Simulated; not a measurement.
Here is the system:

InGaP2:
Space group R3m, hexagonal axes (No. 160); a = 4.053 Å, b = 4.053 Å, c = 19.934 Å, α = 90.00°, β = 90.00°, γ = 120.00°

```json
[
 {"atom": "In", "site": "3a", "symmetry": "3m", "x": "0.0000", "y": "0.0000", "z": "0.5005"},
 {"atom": "Ga", "site": "3a", "symmetry": "3m", "x": "0.0000", "y": "0.0000", "z": "0.0002"},
 {"atom": "P", "site": "3a", "symmetry": "3m", "x": "0.0000", "y": "0.0000", "z": "0.1195"},
 {"atom": "P", "site": "3a", "symmetry": "3m", "x": "0.0000", "y": "0.0000", "z": "0.6298"}
]
```
(The calculation used a cell of 4 atoms; values per cell refer to that cell.)

This is the PBE-relaxed structure.

Task: All from PBE (plane waves, PAW), unless another level is named. Estimate the band gap.

Result: 0.53 eV (direct).

Task: Next, the electron effective mass?

Result: 0.057, 0.057, 0.083 mₑ (principal values).

Task: Give the valence-band maximum.

Result: at Γ.

Task: And the Z2 indices of the occupied bands with spin–orbit coupling?

Result: 0;(000).

The first step of the workflow began from a Materials Project structure, measured or hypothetical; the Crystallography Open Database copy checked does not list it. With In and Ga taken as one species the cell has the higher symmetry F-43m, so it may be an ordered model of a mixed-site phase. Its standing as an ambient phase is unchecked. Symmetry was held in the PBE relaxation; of distortions, only those at the zone centre were tested. Spin–orbit coupling is left out wherever it is not named.

Potentials: the later of the program's two PAW sets.
